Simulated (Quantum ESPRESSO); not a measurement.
Electric field gradients in NaCNO

```
CELL_PARAMETERS angstrom
      1.83629     1.06019     5.06487
     -1.83629     1.06019     5.06487
      0.00000    -2.12037     5.06487
ATOMIC_POSITIONS crystal
  Na 0.49476 0.49476 0.49476
  C  0.99921 0.99921 0.99921
  N  0.07780 0.07780 0.07780
  O  0.91822 0.91822 0.91822
```
The geometry is a computed Materials Project entry, not a measured one. It is NaCNO in R3m; whether this form has been observed was not checked. Stability against distortions was not tested. Forces on the atoms reach 0.43 eV/Å at this level.

Principal values are ordered |Vxx| ≤ |Vyy| ≤ |Vzz|, η = (Vxx − Vyy)/Vzz, and C_Q = eQVzz/h is given by its size. Cores are frozen. Against all-electron runs on small test molecules, this scheme's |Vzz| missed by +9 % on C, under 1 % on N, −2 to +6 % on O. Na had no test against all-electron runs.

Quadrupole moments taken as inputs (sizes, barn, from the tables of PySCF and pymatgen): ²³Na 0.104, ¹⁴N 0.0204, ¹⁷O 0.0256.

Q: What do the calculations give at each independent site (field gradients by the PAW reconstruction of the field gradient on a scalar-relativistic PBE ground state (a modified build of Quantum ESPRESSO, JTH datasets), 30 Ha, k-mesh 7×7×7 through Γ)?

A: 
```tsv
site	site symmetry	Vzz (a.u.)	η_Q	∣C_Q∣ (MHz)
Na (atom 1)	3m	0.041	0.00	1.01 (²³Na)
C (atom 2)	3m	-0.448	0.00	–
N (atom 3)	3m	-0.148	0.00	0.71 (¹⁴N)
O (atom 4)	3m	1.182	0.00	7.11 (¹⁷O)
```
